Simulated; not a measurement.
CdCl2:
```
CELL_PARAMETERS angstrom
      1.95379     1.12802     6.74999
     -1.95379     1.12802     6.74999
      0.00000    -2.25605     6.74999
ATOMIC_POSITIONS crystal
  Cd 0.00000 0.00000 0.00000
  Cl 0.26249 0.26249 0.26249
  Cl 0.73751 0.73751 0.73751
```

Relaxed with PBE. Special points in fractions of this cell's reciprocal vectors: Γ (0.000, 0.000, 0.000); T (0.500, 0.500, 0.500); H2 (0.815, 0.185, 0.500); H0 (0.500, -0.185, 0.185); L (0.500, 0.000, 0.000); S0 (0.343, -0.343, 0.000); S2 (0.657, 0.000, 0.343); F (0.500, 0.000, 0.500).

**Question.** List the band energies nearest the valence-band maximum at these points for the unnamed program at the PBE level (PAW).

**Answer.** In eV from the valence-band maximum; about four levels below and three above (degenerate sets whole), none deeper than 8.9 eV; points with the same levels are listed once.

```csv
k,below,above
Γ,-0.51 -0.51 -0.32 -0.02 -0.02,3.65 6.34 9.18 9.18
T,-0.53 -0.53 0.00 0.00,4.20 6.20 9.09
H2,-1.86 -1.47 -0.22 -0.21,5.28 8.42 8.60
L,-1.30 -1.13 -0.23 -0.06,4.88 7.35 9.49
S0,-1.88 -1.51 -0.22 -0.22,5.29 8.51 8.57
F,-1.33 -1.05 -0.03 -0.02,4.69 6.90 9.22
```

Space group R-3m. This is the layered CdCl2 structure type, named after this compound; the cell was built from the prototype and relaxed. Whether it is the stable phase at ambient conditions was not checked. The PBE relaxation kept the symmetry of its start; whether a distortion lowers the energy is not shown. The volume lies over 15 % above that of the usual cell of this phase, mainly because PBE alone leaves the layers too far apart. A crystal of weakly bound layers computed without a dispersion correction: the cell and the soft elastic constants depend strongly on that. Spin–orbit coupling is left out wherever it is not named.

Potentials: the later of the program's two PAW sets.
